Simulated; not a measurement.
Input file for the program:

Input:
```yaml
crystal:
  lattice:
    - [3.5696212679, -2.1703827518, 0.0]
    - [3.5696212679, 2.1703827518, 0.0]
    - [0.0, 0.0, 9.5155181646]
  atoms:
    - { symbol: I, position: [0.8217710339, 0.1782289661, 0.1230238091] }
    - { symbol: I, position: [0.1782289661, 0.8217710339, 0.8769761909] }
    - { symbol: I, position: [0.3217710339, 0.6782289661, 0.3769761909] }
    - { symbol: I, position: [0.6782289661, 0.3217710339, 0.6230238091] }
kpoints:
  mp_grid: { grid: [8, 8, 3] }
basis: { xc_grid: 2 }
hamiltonian:
  xc: lda
  pseudopotentials: { kind: paw }
scf:
  occupations: { method: gaussian, width: 0.01 }
relax:
  f_tol: 0.01
  max_steps: 60
  cell: { stress_tol: 0.004 }
output: { eigenvalues: true }
```

Output (shortened):

```
Pseudopotential: I, paw, valence charge 17
Functional definition: SPW92
Crystal: 4 atoms, lattice volume = 147.442 Å³
Basis set: ecut = 420 eV, 2847 PW (Γ), exchange–correlation on 60×60×128 points (8 copies of the dense FFT grid, shifted against one another)
Bands: 41, of which v1, the nominal top of the filled ones, is band 34 counted from 1 (33 counted from 0)
Symmetry: 8 space group operations
Space group: Cmce (ITA 64), of the structure as read, at distance tolerance 5.3e-5 Å
k-points: 42 of 192
SCF 1 converged in 7 iterations: F = -29423.439857 eV  dr2 = 1.67e-8
relax step   1: F+E_penalty+E_count = -29423.43985708 eV  Δ(F+E_penalty+E_count) = +0.000e0 eV  max|allowed force component| = 8.335e-3 eV/Å  Δτ_max = 0.0000 Å  P = -0.014 GPa  Ω = 147.442 Å³  (7 SCF iters, dr2 threshold 1.00e-7 eV, accepted)
Crystal: 4 atoms, lattice volume = 147.143 Å³
Basis set: ecut = 420 eV, 2839 PW (Γ), exchange–correlation on 60×60×128 points (8 copies of the dense FFT grid, shifted against one another)
SCF 2 converged in 6 iterations: F = -29423.440006 eV  dr2 = 1.28e-10
relax step   2: F+E_penalty+E_count = -29423.44000592 eV  Δ(F+E_penalty+E_count) = -1.488e-4 eV  max|allowed force component| = 1.711e-2 eV/Å  Δτ_max = 0.0059 Å  P = +0.008 GPa  Ω = 147.143 Å³  energy of the carried Pulay correction = +6.706e-5 eV  (6 SCF …
Crystal: 4 atoms, lattice volume = 147.186 Å³
SCF 3 converged in 6 iterations: F = -29423.440057 eV  dr2 = 2.64e-11
relax step   3: F+E_penalty+E_count = -29423.44005742 eV  Δ(F+E_penalty+E_count) = -5.150e-5 eV  max|allowed force component| = 1.037e-2 eV/Å  Δτ_max = 0.0026 Å  P = -0.008 GPa  Ω = 147.186 Å³  energy of the carried Pulay correction = +5.841e-5 eV  (6 SCF …
Crystal: 4 atoms, lattice volume = 147.223 Å³
SCF 4 converged in 6 iterations: F = -29423.440082 eV  dr2 = 2.88e-12
relax step   4: F+E_penalty+E_count = -29423.44008165 eV  Δ(F+E_penalty+E_count) = -2.423e-5 eV  max|allowed force component| = 1.281e-3 eV/Å  Δτ_max = 0.0010 Å  P = +0.004 GPa  Ω = 147.223 Å³  energy of the carried Pulay correction = +5.058e-5 eV  (6 SCF …
Crystal: 4 atoms, lattice volume = 147.210 Å³
Basis set: ecut = 420 eV, 2835 PW (Γ), exchange–correlation on 60×60×128 points (8 copies of the dense FFT grid, shifted against one another)
SCF 5 converged in 6 iterations: F = -29423.440102 eV  dr2 = 4.65e-12
relax step   5: F+E_penalty+E_count = -29423.44010223 eV  Δ(F+E_penalty+E_count) = -2.058e-5 eV  max|allowed force component| = 1.455e-3 eV/Å  Δτ_max = 0.0011 Å  P = +0.010 GPa  Ω = 147.210 Å³  energy of the carried Pulay correction = +5.244e-5 eV  (6 SCF …
Crystal: 4 atoms, lattice volume = 147.311 Å³
SCF 6 converged in 6 iterations: F = -29423.440087 eV  dr2 = 5.70e-13
relax step   6: F+E_penalty+E_count = -29423.44008652 eV  Δ(F+E_penalty+E_count) = +1.571e-5 eV  max|allowed force component| = 6.545e-4 eV/Å  Δτ_max = 0.0002 Å  P = -0.006 GPa  Ω = 147.311 Å³  energy of the carried Pulay correction = +3.087e-5 eV  (6 SCF …
Crystal: 4 atoms, lattice volume = 147.276 Å³
SCF 7 converged in 8 iterations: F = -29423.440095 eV  dr2 = 5.22e-16
relax step   7: F+E_penalty+E_count = -29423.44009511 eV  Δ(F+E_penalty+E_count) = -8.592e-6 eV  max|allowed force component| = 5.217e-5 eV/Å  Δτ_max = 0.0000 Å  P = +0.000 GPa  Ω = 147.276 Å³  energy of the carried Pulay correction = +3.841e-5 eV  (8 SCF …
Crystal: 4 atoms, lattice volume = 147.276 Å³
SCF 8 converged in 12 iterations: F = -29423.440053 eV  dr2 = 4.22e-18
relax step   8: F+E_penalty+E_count = -29423.44005313 eV  Δ(F+E_penalty+E_count) = +4.198e-5 eV  max|allowed force component| = 4.466e-5 eV/Å  Δτ_max = 0.0000 Å  P = +0.000 GPa  Ω = 147.276 Å³  stress off target by 4.45e-4 GPa  SCF on the basis re-selected at …
SCF converged after 12 iterations
Stability not checked: this state was not tested for a lower state beside it, because too few of the mixer's solves of this state at the end of the SCF gave a …
Free energy (F): -29423.440053 eV
Harris-Foulkes:  -29423.440053 eV  (|F-HF|=1.09e-11)
Internal energy: -29423.440053 eV  (E = F + TS)
E sigma→0 (E₀):  -29423.440053 eV
Fermi energy:    6.935845 eV
--- Per-component energies (eV) ---
  E_band       = -1493.836423
  E_kinetic    = 760.179358
  E_local      = -7547.491596  (includes V_loc(G=0)·N_el)
  E_nonlocal   = -348.358305
  E_hartree    = 3911.610209
  E_xc         = -510.518712
  E_vxc        = -516.059765  (∫ρ·V_xc dr)
  E_paw        = -18632.097559  (= ΣΔE_a)
  E_vpaw       = -1665.326789  (= ΣTr[D̂ρ^β])
  E_aug_tail   = 0.000255  (compensation charges beyond the density's cutoff)
  E_ewald      = -7059.888563
  E_core_change = 3.124860  (= ΣΔE_core)
  E_smearing   =  0.000000  (= −TS)
  E_closure    =  0.000000  (closes the sum)
  Σ components = -29423.440053   (vs F -29423.440053, Δ=0.00e0)
--- Forces (eV/Å), atoms counted from 1 ---
  atom   1  I      0.00000000     0.00004466    -0.00003438
  atom   2  I      0.00000000    -0.00004466     0.00003438
  atom   3  I      0.00000000     0.00004466     0.00003438
  atom   4  I      0.00000000    -0.00004466    -0.00003438
  max |Σ_I F_I| component: 0.00e0 eV/Å
--- Stress (GPa, compression-positive) ---
        0.000445       0.000000       0.000000
        0.000000       0.000250       0.000000
        0.000000       0.000000       0.000107
  P = ⅓ Tr σ = 0.0003 GPa (0.003 kbar)
--- Band table (eV; the first three rows and the last of 42) ---
  k-point 0: bands = ["-38.4872", "-38.4747", "-38.4188", "-38.4127", "-38.4100", "-38.4005", "-38.3938", "-38.3860", "-38.3167", "-38.3153", "-38.2984", "-38.2970", "-38.1053", "-38.1044", "-38.1042", "-38.1033", "-38.1009", "-38.0976", "-38.0962", …
  k-point 1: bands = ["-38.4844", "-38.4783", "-38.4154", "-38.4114", "-38.4110", "-38.4051", "-38.3907", "-38.3873", "-38.3164", "-38.3157", "-38.2980", "-38.2974", "-38.1052", "-38.1048", "-38.1038", "-38.1034", "-38.1004", "-38.0990", "-38.0947", …
  k-point 2: bands = ["-38.4865", "-38.4750", "-38.4185", "-38.4123", "-38.4101", "-38.4012", "-38.3935", "-38.3863", "-38.3166", "-38.3154", "-38.2983", "-38.2971", "-38.1054", "-38.1045", "-38.1041", "-38.1032", "-38.1006", "-38.0975", "-38.0962", …
  k-point 41: bands = ["-38.4844", "-38.4782", "-38.4152", "-38.4112", "-38.4111", "-38.4052", "-38.3907", "-38.3873", "-38.3165", "-38.3156", "-38.2980", "-38.2971", "-38.1045", "-38.1043", "-38.1034", "-38.1032", "-38.1001", "-38.0988", "-38.0945", …
--- Relaxed structure (7 steps of the walk, 7 accepted, 1 SCFs on fresh bases) ---
  F+E_penalty+E_count = -29423.44005313 eV   max|allowed force component| = 4.466e-5 eV/Å   (the final SCF, on the basis selected at the relaxed cell)
  cell:  # Å, volume = 147.2762 Å³
    - [3.575684775855683, -2.1612918028964687, 0.0]
    - [3.575684775855683, 2.1612918028964687, 0.0]
    - [0.0, 0.0, 9.528615496971039]
  atoms:
    - { symbol: I, position: [0.8210023117335457, 0.17899768826645435, 0.12306638120311959] }
    - { symbol: I, position: [0.17899768826645435, 0.8210023117335457, 0.8769336187968801] }
    - { symbol: I, position: [0.32100231173354576, 0.6789976882664545, 0.3769336187968805] }
    - { symbol: I, position: [0.6789976882664545, 0.32100231173354576, 0.6230663812031196] }
```

Cost: around 2.0 core-minutes (rough) on shared cores.

The cell was relaxed with LDA under the symmetry of its start. A crystal of weakly bound units computed without a dispersion correction: the cell and the soft elastic constants depend strongly on that. Spin–orbit coupling is left out wherever it is not named.

Potentials: the later of the program's two PAW sets.

The program is a plane-wave DFT code.
